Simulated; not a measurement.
# RaIn3 (AuCu3-type structure)

Method: PBEsol, scalar-relativistic; no spin polarisation; PAW, 600 eV, 6×6×6 k-mesh, Gaussian smearing of 0.05 eV. The datasets are the program's generated set soft_2.

```
Ra In
1.0
     5.03397    0.00000    0.00000
     0.00000    5.03397    0.00000
     0.00000    0.00000    5.03397
Ra In
1 3
Direct
  0.00000 0.00000 0.00000
  0.00000 0.50000 0.50000
  0.50000 0.50000 0.00000
  0.50000 0.00000 0.50000
```

The structure was built from a prototype; whether the compound forms in it isn't claimed.

The cell is relaxed to zero pressure at this level.

The cell has space group Pm-3m (read at 0.01 Å). In it the stress is 0.00, 0.00, 0.00, 0.00, 0.00, 0.00 GPa and the largest force component 0.000 eV/Å. Each change below starts from this cell, without further relaxation. Stress is in GPa, positive in compression, in the order xx, yy, zz, yz, xz, xy; energies are counted from the cell above and are free energies with the smearing's entropy, which match forces and stress in a metal.

**Question.** What happens when atom 2 (In) is moved by 0.05 Å along z?

**Answer.** The energy changes by 2.7 meV per cell, and the force on it along the shift is -0.110 eV/Å (−F/u = 2.20 eV/Å²). Stress: 0.00, 0.02, 0.01, 0.00, 0.00, 0.00.
```
atom  Fx (eV/Å)     Fy      Fz
 Ra1      0.000  0.000   0.114
 In2      0.000  0.000  -0.110
 In3      0.000  0.000   0.005
 In4      0.000  0.000  -0.009
```
In a harmonic crystal the energy would rise by −½F·u = ½ × 2.20 × 0.05² eV = 2.7 meV, which matches.

**Question.** What stress follows from an engineering strain of 2 % in xz, atoms carried along?

**Answer.** 0.01, 0.01, 0.01, 0.00, -0.44, 0.00 GPa; the energy changes by 3.6 meV per cell.
The change of the stress over the strain gives a clamped-atom stiffness of about 22 GPa for this component.
In a harmonic crystal the energy would rise by V(½Cε² − σ₀ε), with σ₀ the stress of the unstrained cell, = 3.5 meV, which matches.

No spin–orbit coupling, a notable omission for heavy elements.

Timing: 3 timed runs behind this (PBEsol single point; inputs of 4 atoms) needed 25 to 31 s of wall time each, on 4 threads (processor not recorded). Launch command: `dft run input.yaml --threads 4 --pin off --max-ram 4096MiB --backend cpu --events-out ev --progress --plain --runs-dir out`. The program was a development build.
